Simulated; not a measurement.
K₂PdF₆ in space group P-3m1 (No. 164; K on 2d, Pd on 1a, F on 6i) at seven volumes, PBEsol (plane waves, PAW), shape and atoms relaxed at each. One row is withheld.

```csv
V (Å³/atom),P (GPa),gap on the k-mesh (eV)
13.397,?,?
13.839,1.96,2.11
14.281,0.86,2.11
14.722,0.00,2.12
15.164,-0.64,2.13
15.606,-1.11,2.14
16.047,-1.37,2.16
```

**Question.** Fit the shown pressures and predict the withheld one.

**Answer.** P = (3/2)B₀(x^(7/2) − x^(5/2))[1 + (3/4)(B′ − 4)(x − 1)] with x = (V₀/V)^(2/3). Least squares on the six rows gives V₀ = 14.718 Å³/atom, B₀ = 24.4 GPa, B′ = 9.14. At V = 13.397, x = 1.0647 and P = 3.46 GPa. The run itself gave 3.36 GPa.

**Question.** Do the same for the gap.

**Answer.** A parabola in y = ln(V/V₀) gives E_g = 2.12 + (0.3)y + (2)y² eV; at y = -0.0940 that is 2.11 eV. The run gave 2.10 eV.

The workflow started from a Materials Project entry (that database holds measured and hypothetical structures alike); the Crystallography Open Database files this formula in space group No. 164, but the cells were not matched. Its standing as an ambient phase is unchecked. Symmetry was held in the PBEsol relaxation; whether a distortion lowers the energy is not shown. The run is not spin-polarised. Scalar-relativistic: spin–orbit coupling is off unless named, which matters more the heavier the elements.

Potentials: the later of the program's two PAW sets.
